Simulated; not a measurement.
C2F4 on a (100) slab of TiC (Fm-3m (No. 225)), 4 planes, outer planes TiC (top) and TiC (bottom), 1 a cell of 36.8 Å², relaxed and still whole (its atoms last):

```
CELL_PARAMETERS angstrom
6.06863 0.00000 0.00000
0.00000 6.06863 0.00000
0.00000 0.00000 27.13885
ATOMIC_POSITIONS crystal
Ti 0.25000 0.25000 0.29478
Ti 0.25000 0.75000 0.29478
Ti 0.75000 0.25000 0.29478
Ti 0.75000 0.75000 0.29478
C 0.50000 0.50000 0.29478
C 0.50000 0.00000 0.29478
C 0.00000 0.50000 0.29478
C 0.00000 0.00000 0.29478
Ti 0.50000 0.50000 0.37384
Ti 0.50000 0.00000 0.37384
Ti 0.00000 0.50000 0.37384
Ti 0.00000 0.00000 0.37384
C 0.75000 0.75000 0.37384
C 0.75000 0.25000 0.37384
C 0.25000 0.75000 0.37384
C 0.25000 0.25000 0.37384
Ti 0.75006 0.75007 0.45218
Ti 0.75004 0.24994 0.45219
Ti 0.24996 0.75002 0.45217
Ti 0.24994 0.24988 0.45217
C 0.00005 0.99996 0.45267
C 0.00007 0.50001 0.45277
C 0.49993 0.99995 0.45277
C 0.49993 0.50000 0.45275
Ti 0.00004 0.99991 0.52935
Ti 0.99995 0.49995 0.52937
Ti 0.49996 0.00000 0.52940
Ti 0.50003 0.49993 0.52926
C 0.25010 0.24986 0.53393
C 0.25001 0.74990 0.53400
C 0.74992 0.25025 0.53365
C 0.74999 0.74986 0.53377
F 0.24738 0.03385 0.65375
C 0.04051 0.09230 0.64591
F 0.01048 0.30831 0.64501
C 0.87506 0.94680 0.64392
F 0.66557 0.00575 0.64088
F 0.90393 0.73240 0.64984
```

All numbers below come from an electronic-structure code, DFT PBE+D3(BJ), scalar-relativistic, plane waves, PAW. Cutoff 420 eV; k points 3×3×1 on the computed 38-atom cell (Γ-centred); Gaussian smearing, width 0.10 eV; no spin polarisation. A dipole correction removes the field between periodic images along c.

It binds with 0.42 eV a molecule against the clean slab and the free molecule (no zero-point or thermal terms); its shortest contact is F–Ti 3.19 Å. Take first-order desorption with no barrier to adsorption, no reaction on the face and an assumed prefactor of 10^13 s⁻¹.

Question: How long does a molecule stay at 300 K?

Answer: τ = ν⁻¹·exp(E/k_BT) with k_BT = 0.0259 eV: E/k_BT = 16.2, so τ ≈ 1×10^-6 s. At about one hit a site a second (10⁻⁶ mbar) the coverage is near τ × 1 s⁻¹, so a layer needs roughly 9×10^-1 mbar.

Question: Where does its peak lie in a desorption experiment heated at 1 K/s?

Answer: The peak obeys E/(k_B·T_p²) = (ν/β)·exp(−E/k_BT_p). Solving gives T_p ≈ 155 K (E/k_BT_p = 31.5). An error of 0.1 eV in E moves it by about 37 K, and larger molecules have larger prefactors, which lowers it.

Question: Is this physisorption or chemisorption?

Answer: The tightest contact, C–Ti 3.22 Å, is 1.36 times the sum of covalent radii, and deformation and lateral interaction add up to +0.04 eV; about 0.04 e cross the plane between them. This is physisorption.

Spin polarisation was left out, and a magnetic state may lie lower.

Wall times, where recorded: PBE+D3(BJ) cell relaxation (2 atoms), 3.3 s; PBE+D3(BJ) single point (3 runs, 6 to 38 atoms), 2.1 to 11 s each; PBE+D3(BJ) relaxation (4 runs, 6 to 38 atoms), 26 s to 12 min each. They ran on 4 threads of AMD EPYC 9R45 (Zen 5) or Arm Neoverse V1. Launch command of the longest: `dft run input.yaml --threads 4 --pin off --max-ram 10240MiB --backend cpu --events-out ev --progress --plain --runs-dir out`. The times give a sense of scale, and aren't a controlled comparison. The hosts were shared, so the times are rough. The program was a development build.
